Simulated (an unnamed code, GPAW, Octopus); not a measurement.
# Ti2O: programs and potentials compared

```
Ti O
1.0
     2.91940    0.00000    0.00000
    -1.45970    2.52827    0.00000
     0.00000    0.00000    4.71300
Ti O
2 1
Direct
  0.33333 0.66667 0.72126
  0.66667 0.33333 0.27874
  0.00000 0.00000 0.00000
```

Alike in all runs: task single point; functional PBEsol; k mesh 10 × 10 × 6; occupations fermi-dirac, width 0.05 eV; no spin polarisation; no spin-orbit coupling. Pressure is positive in compression and, in plane waves, holds the error of the finite cutoff, which the unnamed code's Pulay term estimates and takes out.

| program and potentials | plane-wave cutoff (eV) | notes | pressure (GPa) | largest force (eV/Å) |
| --- | --- | --- | --- | --- |
| unnamed code, unnamed-code PAW | 420 | potentials made for PBE, which the unnamed code adapts in part | ? | ? |
| GPAW, PAW data sets generated for this functional | 800 | - | 5.26 | 1.273 |
| Octopus, pseudodojo_pbesol (PseudoDojo 0.4, PBEsol) | - | - | - | 1.342 |

Problem. Estimate from the other rows what the run with the unnamed code, unnamed-code PAW gave.

Solution. Pressure 4.44 GPa; largest force 1.329 eV/Å. Its pressure holds a Pulay term of +0.37 GPa. The other rows, which needn't bracket it: pressure 5.26; largest force 1.273 to 1.342.

Wall-clock times with 3 atoms in the input: PBEsol single point in the unnamed code, 1.8 s on one thread of Intel Xeon at 2.3 GHz. Each time covers all that its run computed. The hosts were shared, so the times are rough. The unnamed code was a development build.
